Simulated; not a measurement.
ZrN:
```
ZrN
1.0
    0.00000     2.29301     2.29301
    2.29301     0.00000     2.29301
    2.29301     2.29301     0.00000
N Zr
1 1
Direct
  0.00000   0.00000   0.00000
  0.50000   0.50000   0.50000
```

This is the r²SCAN-relaxed structure.

Problem. All from DFT-r²SCAN with PAW potentials, unless another level is named. Estimate the highest zone-centre frequency.

Solution. 487 cm⁻¹.

Problem. Predict the Hill bulk and shear moduli.

Solution. 263 and 159 GPa.

Space group Fm-3m (rock salt). The r²SCAN relaxation kept the symmetry of its start; of distortions, only those at the zone centre were tested. No spin polarisation was allowed. With an odd number of electrons in the cell and no spin polarisation, the count alone makes it a metal. As this level gives no gap, shear constants depend on the k-mesh and smearing (Fermi–Dirac, 0.1 eV here). As this level gives no gap, phonon frequencies hold no LO–TO term and depend on the k-mesh and smearing (Fermi–Dirac, 0.1 eV here).

Potentials: the later of the program's two PAW sets.
